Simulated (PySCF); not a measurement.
A molecule has these computed properties:

```
Quantity                                                                                       Result
-------------------------------------------------------------------------------------------  --------
orbital gap (B3LYP/def2-TZVPD, PySCF; gas phase, geometry PBE0-D3(BJ)/def2-TZVP)              7.83 eV
orbital gap (PBE/def2-TZVPD, PySCF; gas phase, geometry PBE0-D3(BJ)/def2-TZVP)                6.48 eV
highest occupied level (B3LYP/def2-TZVPD, PySCF; gas phase, geometry PBE0-D3(BJ)/def2-TZVP)  -8.09 eV
highest occupied level (PBE0/def2-TZVPD, PySCF; gas phase, geometry PBE0-D3(BJ)/def2-TZVP)   -8.29 eV
highest occupied level (PBE/def2-TZVPD, PySCF; gas phase, geometry PBE0-D3(BJ)/def2-TZVP)    -7.20 eV
orbital gap (PBE0/def2-TZVPD, PySCF; gas phase, geometry PBE0-D3(BJ)/def2-TZVP)               8.30 eV
```

Identify it.
(A) H3Ge+ (SMILES [GeH3+])
(B) HGeO+ (SMILES [OH+]=[Ge])
(C) CH6CdSi (SMILES [CH3][Cd][SiH3])
(D) H6GeSi (SMILES [SiH3][GeH3])

D, H6GeSi (SMILES [SiH3][GeH3]). The others differ: H3Ge+ (SMILES [GeH3+]) has highest occupied level -15.98 eV (PBE/def2-TZVPD, PySCF; gas phase, geometry r2SCAN-D4/def2-TZVPD) and highest occupied level -17.09 eV (B3LYP/def2-TZVPD, PySCF; gas phase, geometry PBE0-D3(BJ)/def2-TZVPD); CH6CdSi (SMILES [CH3][Cd][SiH3]) has orbital gap 4.31 eV (PBE/def2-TZVPD, PySCF; gas phase, geometry PBE0-D3(BJ)/def2-SVP) and highest occupied level -5.82 eV (PBE/def2-TZVPD, PySCF; gas phase, geometry PBE0-D3(BJ)/def2-SVP); HGeO+ (SMILES [OH+]=[Ge]) has highest occupied level -15.48 eV (PBE/def2-TZVPD, PySCF) and highest occupied level -16.75 eV (B3LYP/def2-TZVPD, PySCF).
